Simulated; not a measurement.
CsCl (rock salt), relaxed with HSE06 (plane waves, PAW): a = 7.0401 Å, b = 7.0401 Å, c = 7.0401 Å, α = 90.00°, β = 90.00°, γ = 90.00°.

gap (eV): 6.13
B₀ by P(V) fit (GPa): 12.9

### Question
The same phase is relaxed and computed with LDA in the same code. What are the cell and these values now?

### Answer
a = b = c = 6.7366 Å, α = β = γ = 90.00°.

- gap (eV) = 4.73
- B₀ by P(V) fit (GPa) = 19.4

Not the usual ambient phase: CsCl, rock salt. All cells were relaxed under the symmetry of their starts (and spin orders); stability against distortions was not tested throughout. Scalar-relativistic: spin–orbit coupling is off unless named, which matters more the heavier the elements.

Potentials: the earlier of the program's two PAW sets. The files were generated under PBE; for other functionals the program regenerates the frozen cores, and for LDA and PBEsol the local potential too.

The program is a plane-wave DFT code.
